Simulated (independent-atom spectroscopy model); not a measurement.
## Simulated characterisation of K₂NiF₄

Density 3.354 g/cm³ (from a cell in the Crystallography Open Database); formula mass 213 g/mol; mass fractions K 36.7 %, Ni 27.6 %, F 35.7 %.

**Core-loss edges.** Simulated for a thin specimen: atoms × partial cross section (first Born approximation, Dirac-Hartree-Slater continuum), single scattering, no white lines or giant resonances. Listed are K, p, d and f edges from 35 to 3200 eV; where a pair is split by more than 0.35 of the window only the lower edge is given, and overlap of windows is ignored.

Conditions: 80 keV beam, collection semi-angle 50 mrad, window 200 eV.

| edge (eV) | assignment | relative intensity | cross section (b) |
| --- | --- | --- | --- |
| 66 | Ni M2,3 | 83.7 | 92600 |
| 295 | K L2,3 | 100.0 | 55300 |
| 685 | F K | 11.3 | 3120 |
| 853 | Ni L2,3 | 5.8 | 6440 |

**Photon attenuation.** Calculated by the mixture rule from the Elam, Ravel and Sieber tables (narrow beam).

```csv
hν (keV),μ/ρ (cm²/g),half-value layer (mm),photo (%),coherent (%),incoherent (%)
1.69,1756,0.00118,99.8,0.2,0.0
3.45,258.5,0.00799,99.2,0.8,0.0
20,13.30,0.155,96.5,2.5,1.0
30,4.266,0.484,92.4,4.3,3.3
68.1,0.5233,3.95,63.7,8.9,27.4
100,0.2619,7.89,39.0,8.9,52.0
140.5,0.1753,11.8,20.4,7.1,72.5
150,0.1653,12.5,17.7,6.7,75.7
300,0.1077,19.2,3.4,2.7,94.0
356,0.09936,20.8,2.2,2.1,95.7
```

**X-ray fluorescence.** Calculated with the Sherman equation for a thick sample under monochromatic light: primary fluorescence only, ideal detector. Only a fixed set of main lines is modelled (Kα, Kβ; from Sc Lℓ, Lη, Lα, Lβ1-4,6,15, Lγ1-3; from Gd Mα and Mβ, which are rough), and Siegbahn partners within 80 eV are merged at their weighted mean. Lines under 1 keV or 0.3 % are left out.

Conditions: 8.048 keV photons, incidence 90°, take-off 30° from the surface.

| energy (keV) | assignment | relative intensity | depth (μm) |
| --- | --- | --- | --- |
| 3.313 | K Kα1,2 | 100.0 | 4.6 |
| 3.590 | K Kβ1,3 | 14.0 | 5.6 |

The depth is the 1/e sampling depth of each line in this geometry.

**Photoelectron survey.** Peak areas are calculated for a homogeneous solid (computed cross sections, dipole angular factors, TPP-2M paths, tabulated binding energies of the elements, no chemical shifts). The TPP-2M gap parameter is set to 0, which shortens the paths if the solid is an insulator. Listed are full shells bound by more than 14 eV, with kinetic energy above 150 eV and area above 1 % of the strongest (a doublet is listed only if both partners pass the cuts on binding and kinetic energy, and then whole if its stronger partner passes 1 %); Auger lines and the 2s levels of N, O and F are left out, and shallow levels are bands in real solids.

Conditions: photon energy 1486.7 eV, 54.7° between source and analyser.

```csv
binding energy (eV),assignment,relative intensity
18.3,K 3p,6.5
34.8,K 3s,5.1
66.2,Ni 3p3/2,12.7
68.0,Ni 3p1/2,6.6
110.8,Ni 3s,7.6
294.6,K 2p3/2,39.9
297.3,K 2p1/2,20.5
378.6,K 2s,33.5
685.4,F 1s,100.0
852.7,Ni 2p3/2,67.3
870.0,Ni 2p1/2,34.1
1008.6,Ni 2s,20.3
```
